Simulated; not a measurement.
MgIn₂O₄:
```
CELL_PARAMETERS angstrom
      0.00000     4.47542     4.47542
      4.47542     0.00000     4.47542
      4.47542     4.47542     0.00000
ATOMIC_POSITIONS crystal
  In 0.62500 0.62500 0.62500
  In 0.12500 0.62500 0.62500
  In 0.62500 0.12500 0.62500
  In 0.62500 0.62500 0.12500
  Mg 0.25000 0.25000 0.25000
  Mg 0.00000 0.00000 0.00000
  O  0.86892 0.86892 0.86892
  O  0.39324 0.86892 0.86892
  O  0.86892 0.39324 0.86892
  O  0.86892 0.86892 0.39324
  O  0.38108 0.38108 0.38108
  O  0.85676 0.38108 0.38108
  O  0.38108 0.85676 0.38108
  O  0.38108 0.38108 0.85676
```

Relaxed with PBEsol.

Task: Which orbitals make up the states near the band edges at the PBEsol level (PAW)?

Result: Top 1 eV of the valence band: O 2p 94 %. Bottom 1 eV of the conduction band: In 5s 30 %, O 2s 24 %, Mg 3s 21 %, O 2p 20 %. Projections are on Löwdin-orthogonalised atomic valence shells; empty p or d shells of many metals are not among them.

Task: Tabulate the density of states.

Result: States/eV per cell of 14 atoms, in 0.25 eV bins, energy from the valence-band maximum.

```
E (eV)  total   O 2p  In 5s  In 5p
------  -----  -----  -----  -----
-7.85    0.00   0.00   0.00   0.00
-7.60    0.00   0.00   0.00   0.00
-7.35    0.00   0.00   0.00   0.00
-7.10    0.00   0.00   0.00   0.00
-6.85    0.00   0.00   0.00   0.00
-6.60    0.00   0.00   0.00   0.00
-6.35    0.00   0.00   0.00   0.00
-6.10    0.00   0.00   0.00   0.00
-5.85    0.00   0.00   0.00   0.00
-5.60    0.00   0.00   0.00   0.00
-5.35    0.00   0.00   0.00   0.00
-5.10    0.00   0.00   0.00   0.00
-4.85    1.72   1.07   0.39   0.09
-4.60   16.07   9.94   3.90   0.64
-4.35   14.52   8.96   3.66   0.48
-4.10    0.69   0.50   0.05   0.07
-3.85    1.96   1.43   0.07   0.34
-3.60    4.24   3.10   0.10   0.83
-3.35    7.92   5.89   0.16   1.53
-3.10    7.21   5.50   0.18   1.20
-2.85    6.02   4.78   0.18   0.71
-2.60    6.29   5.21   0.07   0.53
-2.35   12.77  10.67   0.11   0.99
-2.10   11.01   9.50   0.08   0.88
-1.85    9.19   7.97   0.11   0.76
-1.60    9.01   8.09   0.08   0.59
-1.35   12.02  11.17   0.07   0.39
-1.10   14.73  13.54   0.03   0.54
-0.85   17.62  16.33   0.04   0.51
-0.60   15.31  14.38   0.01   0.24
-0.35    9.90   9.29   0.01   0.12
-0.10   13.82  13.15   0.00   0.05
0.15     0.00   0.00   0.00   0.00
0.40     0.00   0.00   0.00   0.00
0.65     0.00   0.00   0.00   0.00
0.90     0.00   0.00   0.00   0.00
1.15     0.00   0.00   0.00   0.00
1.40     0.00   0.00   0.00   0.00
1.65     0.00   0.00   0.00   0.00
1.90     0.00   0.00   0.00   0.00
2.15     0.06   0.01   0.02   0.00
2.40     0.14   0.02   0.04   0.00
2.65     0.21   0.04   0.06   0.01
2.90     0.29   0.07   0.08   0.02
3.15     0.38   0.10   0.11   0.03
3.40     0.48   0.13   0.13   0.04
3.65     0.62   0.18   0.17   0.06
3.90     0.78   0.24   0.22   0.09
4.15     1.11   0.36   0.32   0.14
4.40     1.31   0.45   0.40   0.16
4.65     1.28   0.46   0.40   0.16
4.90     1.15   0.43   0.37   0.15
5.15     0.95   0.31   0.22   0.20
5.40     3.45   1.21   0.98   0.61
5.65     4.06   1.27   1.50   0.49
5.90     1.02   0.25   0.49   0.02
6.15     6.44   1.90   2.20   1.03
6.40     6.29   1.79   2.31   1.12
6.65     4.84   1.13   1.54   1.28
```

Space group Fd-3m (spinel). A made-up cell: these elements were put on the sites of a structure type; the Crystallography Open Database copy checked does not list it. Its standing as an ambient phase is unchecked. The cell was relaxed with PBEsol under the symmetry of its start; its stability against distortions is not shown here. Spin–orbit coupling is left out wherever it is not named.

Potentials: the earlier of the program's two PAW sets. The files were generated under PBE; for other functionals the program regenerates the frozen cores, and for LDA and PBEsol the local potential too.
